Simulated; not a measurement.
Is this Al2W stable against decomposition?

These are results of an electronic-structure code, DFT PBE, scalar-relativistic, plane waves, PAW, not measurements. All cells share a 420 eV cutoff and Γ-centred k meshes spaced at most about 0.3 Å⁻¹ (about 0.25 or finer for metals, 2π included). No spin polarisation.

Formation energies are uncorrected and refer to the elements' standard structures at the same level.

These are static total energies at zero pressure. Spin–orbit coupling, which can matter for W, is left out.

The competitors are the elements and 3 reference phases of this chemical system (from databases or known types: Al2W, Al4W, Al5W), relaxed at the same level; other known phases may be missing.

The candidate was reached from: random cell.

```
CELL_PARAMETERS angstrom
3.80285 0.00000 0.00000
0.00000 5.34959 0.00000
0.00000 0.00000 5.11674
ATOMIC_POSITIONS crystal
Al 0.00000 0.23603 0.16274
Al 0.00000 0.76397 0.16274
Al 0.50000 0.26397 0.83726
Al 0.50000 0.73603 0.83726
W 0.00000 0.00000 0.61220
W 0.50000 0.50000 0.38780
```

Question: Is it stable, and against what?

Answer: Not stable. Its formation energy is 0.408 eV/atom. The lowest competing mixture at this composition is this:

| phase | space group | source | share of atoms | ΔE_f (eV/atom) |
| --- | --- | --- | --- | --- |
| W | - | element | 0.2000 | 0.000 |
| Al5W | P6_322 (No. 182) | Materials Project | 0.8000 | -0.154 |

The mixture lies at -0.123 eV/atom, and the candidate lies 0.53 eV/atom above it. The candidate matches no cell in the subsets of the Crystallography Open Database and the Materials Project at hand. A phase this far over the hull is unlikely to be made. Shaken at random and relaxed again it fell by 259 meV/atom, so it probably isn't a firm minimum. The Crystallography Open Database lists this formula in another space group (No. 181).
